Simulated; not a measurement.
ZnCu:
```cif
data_CuZn
_chemical_formula_sum 'Zn1 Cu1'
_space_group_name_H-M_alt 'P 1'
_space_group_IT_number 1
_cell_length_a 2.90756
_cell_length_b 2.90756
_cell_length_c 2.90756
_cell_angle_alpha 90.000
_cell_angle_beta 90.000
_cell_angle_gamma 90.000
loop_
_space_group_symop_operation_xyz
  'x, y, z'
loop_
_atom_site_label
_atom_site_type_symbol
_atom_site_fract_x
_atom_site_fract_y
_atom_site_fract_z
_atom_site_occupancy
Zn1 Zn 0.50000 0.50000 0.50000 1
Cu1 Cu 0.00000 0.00000 0.00000 1
```

Relaxed with PBEsol.

Question: Decompose the optical modes at the zone centre into irreducible representations, and say which are infrared and Raman allowed.

Answer: Point group m-3m: Γ_opt = T1u. Infrared: T1u. Raman: none.

Question: Assign frequencies (DFPT, DFT-PBEsol with PAW potentials).

Answer: T1u 211 cm⁻¹.

Space group Pm-3m (CsCl type). The cell was relaxed with PBEsol under the symmetry of its start. No spin polarisation was allowed. As this level gives no gap, phonon frequencies hold no LO–TO term and depend on the k-mesh and smearing (Fermi–Dirac, 0.1 eV here).

Potentials: the earlier of the program's two PAW sets. The files were generated under PBE; for other functionals the program regenerates the frozen cores, and for LDA and PBEsol the local potential too.
